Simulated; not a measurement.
A: LaSe (rock salt), a = 6.1070 Å, b = 6.1070 Å, c = 6.1070 Å, α = 90.00°, β = 90.00°, γ = 90.00°
B: CuI (zinc blende), a = b = c = 6.0230 Å, α = β = γ = 90.00°
C: Na (bcc, W type), a = 4.222 Å, b = 4.222 Å, c = 4.222 Å, α = 90.00°, β = 90.00°, γ = 90.00°
D: CsPbBr₃ (cubic perovskite), a = b = c = 5.938 Å, α = β = γ = 90.00°
E: HfO2 (fluorite), a = 5.0585 Å, b = 5.0585 Å, c = 5.0585 Å, α = 90.00°, β = 90.00°, γ = 90.00°

Scan: energy against volume (even scaling of the relaxed cell, symmetry kept). All come from one method, each on a k mesh of its own. All were relaxed with their symmetry unable to fall. CuI is run without spin polarisation. HfO2 is run without spin polarisation. LaSe is run without spin polarisation. Spin-orbit coupling is left out. This is a high-temperature form of CsPbBr3. This is a high-temperature form of HfO2.

Question: Order them by bulk modulus (fitted) (lowest first) at the level r2SCAN (plane waves to 500 eV, PAW, scalar-relativistic).

Answer: C (7.7 GPa), D (21.1 GPa), B (43.8 GPa), A (72.3 GPa), E (271 GPa)

(Under strain, the slope of the energy per volume gives the stress and its curvature an elastic modulus.)
